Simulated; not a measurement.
HfN (anti-NiAs type, P6_3/mmc: Hf on the As site, N on the Ni site) at seven volumes, PBEsol (plane waves, PAW), shape and atoms relaxed at each. One row is withheld.

| V (Å³/atom) | P (GPa) |
|---|---|
| 10.389 | 32.07 |
| 10.732 | 19.67 |
| 11.074 | 9.07 |
| 11.417 | 0.00 |
| 11.759 | -7.76 |
| 12.102 | -14.39 |
| 12.444 | ? |

Task: Fit the shown pressures and predict the withheld one.

Result: Third-order Birch–Murnaghan: P = (3/2)B₀(x^(7/2) − x^(5/2))[1 + (3/4)(B′ − 4)(x − 1)] with x = (V₀/V)^(2/3). Least squares on the six rows gives V₀ = 11.417 Å³/atom, B₀ = 279.1 GPa, B′ = 4.17. At V = 12.444, x = 0.9442 and P = -20.09 GPa. The run itself gave -20.06 GPa.

The first step of the workflow began from a Materials Project structure, measured or hypothetical; the Crystallography Open Database copy checked does not list it. It is not the phase usual at ambient conditions (space group No. 225). Symmetry was held in the PBEsol relaxation; whether a distortion lowers the energy is not shown. No spin polarisation was allowed. Spin–orbit coupling is left out wherever it is not named.

Potentials: the later of the program's two PAW sets.
